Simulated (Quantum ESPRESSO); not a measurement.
Field gradients of CO2 from a PBE PAW density (pw.x of a modified build of Quantum ESPRESSO, JTH datasets) with the all-electron reconstruction of Petrilli and co-workers. The input of pw.x:

```
&CONTROL
  calculation = 'scf'
  prefix = 'x'
  pseudo_dir = './pseudo'
  outdir = './out'
  tprnfor = .true.
/
&SYSTEM
  ibrav = 0
  nat = 6
  ntyp = 2
  ecutwfc = 45
  ecutrho = 180
  occupations = 'fixed'
  nbnd = 20
/
&ELECTRONS
  conv_thr = 1e-11
/
ATOMIC_SPECIES
C 12.011 C.GGA_PBE-JTH.UPF
O 15.999 O.GGA_PBE-JTH.UPF
CELL_PARAMETERS angstrom
    4.784447550000     0.000000000000     0.000000000000
    0.000000000000     4.784447550000     0.000000000000
    0.000000000000     0.000000000000     3.765340600000
ATOMIC_POSITIONS crystal
C      0.500000000000     0.500000000000     0.000000000000
C      0.000000000000     0.000000000000     0.500000000000
O      0.172584851500     0.172584851500     0.500000000000
O      0.827415148500     0.827415148500     0.500000000000
O      0.327415148500     0.672584851500     0.000000000000
O      0.672584851500     0.327415148500     0.000000000000
K_POINTS automatic
5 5 6 0 0 0
```
The cell was made here from a computed Materials Project entry: strained by +1 % along the unique axis and by -0.5 % across it, atoms relaxed (PBE without dispersion, pw.x of Quantum ESPRESSO, symmetry kept). The parent is CO2 in P4₂/mnm; whether this form has been observed was not checked. Stability against distortions was not tested.

Vzz is the sum of three terms, each taken along its main axis: the smooth valence density, the ions (nucleus and frozen core) with the augmentation charges of all other spheres, and the all-electron minus smooth density in the atom's own sphere. The split hangs on the datasets.  Cores are frozen. Against all-electron runs on small test molecules, this scheme's |Vzz| missed by +9 % on C, −2 to +6 % on O.

```tsv
site	smooth valence density	ions and other spheres	own sphere	Vzz (a.u.)
C (atoms 1, 2)	-2.135	1.929	(withheld)	(withheld)
O (atoms 3, 4, 5, 6)	-0.576	0.815	(withheld)	(withheld)
```

Question: Some entries are withheld; supply them.

Answer: 
- C (atoms 1, 2), own sphere: -0.307
- C (atoms 1, 2), Vzz (a.u.): -0.513
- O (atoms 3, 4, 5, 6), own sphere: 0.490
- O (atoms 3, 4, 5, 6), Vzz (a.u.): 0.729
